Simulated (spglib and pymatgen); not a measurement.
Space group I-42m (No. 121); a = b = 5.758 Å, c = 11.521 Å, α = β = γ = 90.00°

```tsv
atom	site	symmetry	x	y	z
Zn	2a	-42m	0.0000	0.0000	0.0000
Cu	4d	-4..	0.0000	0.5000	0.2500
Sn	2b	-42m	0.0000	0.0000	0.5000
Se	8i	..m	0.2591	0.2591	0.3648
```

Task: List all atoms of the conventional cell.

Result: 16 atoms, in fractional coordinates:

```csv
atom,x,y,z
Zn,0.0000,0.0000,0.0000
Zn,0.5000,0.5000,0.5000
Cu,0.0000,0.5000,0.2500
Cu,0.0000,0.5000,0.7500
Cu,0.5000,0.0000,0.2500
Cu,0.5000,0.0000,0.7500
Sn,0.0000,0.0000,0.5000
Sn,0.5000,0.5000,0.0000
Se,0.2409,0.2409,0.8648
Se,0.2409,0.7591,0.1352
Se,0.2591,0.2591,0.3648
Se,0.2591,0.7409,0.6352
Se,0.7409,0.2591,0.6352
Se,0.7409,0.7409,0.3648
Se,0.7591,0.2409,0.1352
Se,0.7591,0.7591,0.8648
```

The structure is the DFT-relaxed one (GGA, GGA+U or r2SCAN) of Materials Project entry mp-16564. Worked out with spglib and pymatgen to 0.01 Å.
